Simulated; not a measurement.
SiO2 in space group I4/mmm (No. 139; Si on 8h, O on 8f, O on 8i) at seven volumes, DFT-r²SCAN with PAW potentials, shape and atoms relaxed at each. One row is withheld.

```
V (Å³/atom)  P (GPa)  gap on the k-mesh (eV)
-----------  -------  ----------------------
15.849         14.74                    6.02
16.371          9.31                    6.08
16.894          4.39                    6.10
17.416          0.00                    6.08
17.939             ?                       ?
18.461         -7.30                    5.91
18.984        -10.29                    5.77
```

### Question
Fit the shown pressures and predict the withheld one.

### Answer
P = (3/2)B₀(x^(7/2) − x^(5/2))[1 + (3/4)(B′ − 4)(x − 1)] with x = (V₀/V)^(2/3). Least squares on the six rows gives V₀ = 17.420 Å³/atom, B₀ = 136 GPa, B′ = 2.93. At V = 17.939, x = 0.9806 and P = -3.82 GPa. The run itself gave -3.89 GPa.

### Question
Do the same for the gap.

### Answer
A parabola in y = ln(V/V₀) gives E_g = 6.08 + (-1.6)y + (-23)y² eV; at y = 0.0294 that is 6.01 eV. The run gave 6.01 eV.

The workflow started from a Materials Project entry (that database holds measured and hypothetical structures alike); the Crystallography Open Database copy checked does not list it. It is not the phase usual at ambient conditions (α-quartz, space group No. 152 or 154 by handedness). The r²SCAN relaxation kept the symmetry of its start. At this level the phase is dynamically unstable (imaginary phonons).

Potentials: the later of the program's two PAW sets.
